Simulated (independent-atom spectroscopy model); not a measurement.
## LiMn₂P₂HO₈: X-ray fluorescence

Material: LiMn₂P₂HO₈, density 3.08 g/cm³ (from a DFT-relaxed cell). Calculated with the Sherman equation for a thick sample under monochromatic light: primary fluorescence only, ideal detector. Only a fixed set of main lines is modelled (Kα, Kβ; from Sc Lℓ, Lη, Lα, Lβ1-4,6,15, Lγ1-3; from Gd Mα and Mβ, which are rough), and Siegbahn partners within 80 eV are merged at their weighted mean. Lines under 1 keV or 0.3 % are left out.

Conditions: 8.048 keV photons, incidence 90°, take-off 30° from the surface.

```
energy (keV)  assignment  relative intensity  depth (μm)
       2.010     P Kα1,2                0.53         1.8
       5.895    Mn Kα1,2               100.0          12
       6.490    Mn Kβ1,3                15.5          14
```

The depth is the 1/e sampling depth of each line in this geometry.

No peak is listed for Li, H, O: its lines are not excited, lie outside the range or fall under the cut.
